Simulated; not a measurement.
The relaxed structure here is a generated cell of Hf: the first start was made by placing the elements on the sites of a structure type, and the end was not matched to a known phase here, so it may be hypothetical. Known forms of Hf include space group No. 194.

The end point of a relaxation of Hf. Space group R-3m (No. 166), AFLOW prototype A_hR3_166_ac (C19, as in Sm). Calculation: PBEsol (plane waves to 420 eV, PAW, scalar-relativistic).

```cif
data_Hf9
_chemical_formula_sum 'Hf9'
_space_group_name_H-M_alt 'R-3m :H'
_space_group_IT_number 166
_space_group_name_Hall '-R 3 2"'
_cell_length_a 3.15213
_cell_length_b 3.15213
_cell_length_c 22.65478
_cell_angle_alpha 90.000
_cell_angle_beta 90.000
_cell_angle_gamma 120.000
loop_
_atom_site_label
_atom_site_type_symbol
_atom_site_symmetry_multiplicity
_atom_site_Wyckoff_symbol
_atom_site_fract_x
_atom_site_fract_y
_atom_site_fract_z
_atom_site_occupancy
Hf1 Hf 3 a 0.00000 0.00000 0.00000 1
Hf2 Hf 6 c 0.00000 0.00000 0.22263 1
```
(The calculation used a cell of 3 atoms; values per cell refer to that cell.)

- Volume per atom = 21.66 Å³
- Band gap = zero (metallic)
- Density of states at the Fermi level = about 0.97 states/eV/atom (0.05 eV Fermi–Dirac broadening, 17×17×17 k-mesh)
- Shortest distances = Hf–Hf 3.10 Å
- k-mesh = 17×17×17

Band energies at high-symmetry points (eV from the Fermi level; labels of this space group; no spin-orbit coupling), from −5 eV up to 3.1 eV:

| point | energies |
|---|---|
| Γ | -4.43 -4.39 0.02 0.10 1.08 1.08 1.36 1.36 1.51 1.79 1.79 |
| T | -3.74 0.63 0.79 0.84 1.05 1.05 1.46 1.46 1.67 1.67 |
| H2 | -1.96 -1.77 -1.74 -1.57 -1.38 -1.35 -0.04 0.20 0.38 2.19 2.92 |
| H0 | -1.96 -1.77 -1.74 -1.57 -1.38 -1.35 -0.04 0.20 0.38 2.19 2.92 |
| L | -3.69 -3.08 -2.83 -1.73 -1.62 -0.22 0.54 0.93 1.76 1.90 |
| S0 | -1.95 -1.75 -1.71 -1.61 -1.41 -1.33 0.01 0.13 0.37 2.20 2.91 |
| S2 | -1.95 -1.75 -1.71 -1.61 -1.41 -1.33 0.01 0.13 0.37 2.20 2.91 |
| F | -3.65 -3.12 -2.93 -2.05 -0.84 -0.39 0.82 1.14 1.80 1.83 1.88 |

No spin polarisation in the result.

The run could not lose the symmetry of its start; a randomly shaken copy of 6 atoms returns to this structure.
